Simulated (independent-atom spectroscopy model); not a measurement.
**X-ray reflectivity of Ru / WO₃ / TiN / TiSi₂ / InP**

Model calculation of the specular X-ray reflectivity by Parratt recursion with Névot-Croce roughness and Henke factors; no beam divergence or background; θ is the grazing angle of incidence, not 2θ. Photon energy 8047.8 eV; layers from the top.

| layer | density (g/cm³) | thickness (nm) | roughness of its top (nm) |
| --- | --- | --- | --- |
| Ru | 11.97 | 14.3 | 0.32 |
| WO₃ | 7.03 | 1.72 | 0.54 |
| TiN | 4.61 | 5.16 | 0.57 |
| TiSi₂ | 3.61 | 18.2 | 0.58 |
| InP | 4.81 | substrate | 0.67 |

```tsv
θ (°)	log₁₀ R
0.07	-0.01
0.09	-0.01
0.11	-0.02
0.13	-0.02
0.15	-0.02
0.17	-0.03
0.19	-0.03
0.21	-0.03
0.23	-0.04
0.25	-0.04
0.27	-0.05
0.29	-0.05
0.31	-0.06
0.33	-0.07
0.35	-0.07
0.37	-0.09
0.39	-0.10
0.41	-0.12
0.43	-0.15
0.45	-0.20
0.47	-0.29
0.49	-0.41
0.51	-0.62
0.53	-0.96
0.55	-1.36
0.57	-1.45
0.59	-1.33
0.61	-1.25
0.63	-1.21
0.65	-1.22
0.67	-1.29
0.69	-1.44
0.71	-1.68
0.73	-1.97
0.75	-2.22
0.77	-2.31
0.79	-2.26
0.81	-2.14
0.83	-2.01
0.85	-1.93
0.87	-1.93
0.89	-1.99
0.91	-2.10
0.93	-2.21
0.95	-2.32
0.97	-2.44
0.99	-2.59
1.01	-2.76
1.03	-2.84
1.05	-2.80
```

The reflectivity stays below one half from 0.49° on. Away from its ends the grid shows 3 minima deeper than 0.02 in log₁₀ R, and log₁₀ R is -2.8 at 1.05°.
